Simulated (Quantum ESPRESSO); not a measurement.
# Strain and stress in Si4Ge2AlN

The results below are calculated, not measured. They come from pw.x of Quantum ESPRESSO 7.5, a plane-wave density functional program, with PseudoDojo standard norm-conserving files (v0.5 for PBE, v0.4.1 for LDA and PBEsol). The cells are made up: elements, strain and atom displacements were drawn at random, and nothing was relaxed. There is no spin polarisation, spin-orbit coupling or dispersion term.

The cell has 8 sites of a zincblende or diamond lattice. Sites 1 to 4 hold Si Ge Si Si; sites 5 to 8 hold Al Ge Si N. Cell vectors in Å: (5.401, -0.022, 0.003); (-0.022, 5.400, -0.006); (0.003, -0.006, 5.548). Settings: PBE, cutoff 1143 eV, 6 x 6 x 6 k mesh shifted by half a step, Fermi-Dirac smearing of 0.1 eV.

Each run adds a shear xy (given as the tensor component) to one cell, with the atoms carried along; the vectors above are those of run 3. Stress is positive in tension and P is minus a third of its trace. E is the free energy for each atom above the lowest run shown.

```
run  strain (%)  s_xx (GPa)  s_yy (GPa)  s_zz (GPa)  s_xy (GPa)  P (GPa)  E (meV/atom)
  1       -1.82       -1.66       -1.44       -0.82       -7.33     1.31         41.35
  2       -1.18       -1.46       -1.22       -0.62       -6.28     1.10         30.31
  3        0.02       -1.18       -0.91       -0.33       -4.33     0.81         14.26
  4        0.87       -1.06       -0.76       -0.19       -2.96     0.67          6.42
  6        1.89       -0.98       -0.65       -0.10       -1.32     0.58          0.94
  7        2.27       -0.98       -0.64       -0.08       -0.72     0.57          0.00
  5        1.26           ?           ?           ?           ?        ?             ?
```

A rerun of one of these cells at 1437 eV and k mesh 8 x 8 x 8 moved values by no more than 0.002 eV in the cell's energy, 0.02 GPa in stress and 0.015 eV/Å in force.

## Worked fit

A parabola through the six runs shown gives s_xy = -4.36 + 1.62 e - 0.006 e² GPa, with e in per cent and a scatter of 0.01 GPa. The slope is a stiffness of 162 ± 1 GPa for each unit of this strain at e = 0, twice a shear constant under the stress shown, since the tensor component is half the shear angle. The atoms are clamped, and relaxing them would in general lower it. The error is the larger of the fit's own and the change that a cubic makes, rounded up.

## Withheld run

Question: what s_xy should run 5 give?

The fit gives -2.33 GPa. The calculation gave -2.33 GPa.

```
run,strain (%),s_xx (GPa),s_yy (GPa),s_zz (GPa),s_xy (GPa),P (GPa),E (meV/atom)
5,1.26,-1.02,-0.71,-0.14,-2.33,0.62,3.82
```